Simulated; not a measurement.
Phonons of a relaxed structure of Ta by density-functional perturbation theory (low response-accuracy setting, no LO–TO term) at Γ and zone-boundary points with q components 0 or ½ of the primitive reciprocal vectors. All values below come from PBE (plane waves to 420 eV, PAW, scalar-relativistic). Γ-centred k-mesh 20×20×20, Fermi–Dirac smearing 0.05 eV. The values are rounded to 5 cm⁻¹; in metals and narrow-gap cells they move by 10 % and more with mesh and smearing.

```
Ta
1.0
   -1.65987     1.65987     1.65987
    1.65987    -1.65987     1.65987
    1.65987     1.65987    -1.65987
Ta
1
Direct
  0.00000   0.00000   0.00000
```

Space group Im-3m (No. 229), bcc (W type).

Task: Are there soft modes? Where, and how strong?

Result: No instability shows at these points (nothing beyond 15i cm⁻¹, the threshold used here). Other wavevectors were not sampled, so this does not prove stability.

Task: Give the phonon wavenumbers.

Result: 
```
q            wavenumbers (cm⁻¹; i marks imaginary)
-----------  -------------------------------------
Γ                                           0 (×3)
N (½, 0, 0)                           90, 135, 145
H (½, ½, ½)                               160 (×3)
```

No spin polarisation in the result.
